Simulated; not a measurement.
A trial form of ZnGeO3

Theory: DFT PBE, scalar-relativistic, plane waves, PAW. Cutoff 420 eV, Gaussian smearing, Γ-centred meshes. Cell and atoms relax first on a coarse mesh and then on a finer one. In between, the cell is made exact in the group found at 0.06 Å. In metals the finer mesh still leaves noise of several meV/atom or more. The steps can't lower the symmetry of their start. No spin polarisation.

A trial structure of ZnGeO3 was built thus: random cell by space group and Wyckoff sites (Cmmm, No. 65). The dimensions are guesses.

Space group Cmmm (No. 65). a = 4.530 Å, b = 4.836 Å, c = 6.740 Å, α = 90.00°, β = 90.00°, γ = 90.00°
| atom | site | symmetry | x | y | z |
| --- | --- | --- | --- | --- | --- |
| Zn | 2b | mmm | 0.5000 | 0.0000 | 0.0000 |
| Ge | 2d | mmm | 0.0000 | 0.0000 | 0.5000 |
| O | 4k | mm2 | 0.0000 | 0.0000 | 0.7207 |
| O | 2a | mmm | 0.0000 | 0.0000 | 0.0000 |

The zero of energy is the elements' standard structures at the same level (O₂ as a molecule); no fitted shifts are applied.

Question: Which structure results?

Answer: The symmetry stays Cmmm (No. 65). The volume per atom grows by 33.3 %, from 14.8 to 19.7 Å³. The shortest distance goes from 1.49 Å (Ge–O) to 1.64 Å (Ge–O). The energy falls by about 0.90 eV/atom (the start's value is from the coarse mesh). Conventional cell: a = 3.548 Å, b = 5.940 Å, c = 9.339 Å. Zn has 2 O at 1.77 Å; Ge is surrounded by 2 O at 1.64 Å; around O on a site of symmetry mm2 lies 1 Ge at 1.64 Å; O on a site of symmetry mmm is surrounded by 2 Zn at 1.77 Å.

```
CELL_PARAMETERS angstrom
1.77401 -2.96975 0.00000
1.77401 2.96975 0.00000
0.00000 0.00000 9.33933
ATOMIC_POSITIONS crystal
Zn 0.50000 0.50000 0.00000
Ge 0.00000 0.00000 0.50000
O 0.00000 0.00000 0.67579
O 0.00000 0.00000 0.32421
O 0.00000 0.00000 0.00000
```

Question: Give its energy and gap.

Answer: The energy over the elements is −0.44 eV/atom and the gap on the 12×12×4 mesh of the 5-atom cell is 0 eV (a metal).

The last run used Gaussian smearing of 0.10 eV. No dispersion correction is applied, so the spacing and binding between layers, chains or molecules are poorly described. A structure relaxed within its symmetry needn't be a true minimum. Another cell of ZnGeO3 relaxed alike, in R-3 (a Materials Project cell), lies 1.09 eV/atom lower, so this cell isn't the stable form at this level.

Wall time of the runs, where recorded: PBE single point (5 atoms), 4.3 s; PBE cell relaxation (4 runs, 5 to 10 atoms), 49 s to 6.8 min each. They ran on one thread of Arm Neoverse V2. Launch command: `dft run input.yaml --threads 1 --pin off --max-ram 2560MiB --backend cpu --events-out ev --progress --plain --runs-dir out`. The times give a sense of scale, and aren't a controlled comparison. The hosts were shared with other jobs. The program was a development build.
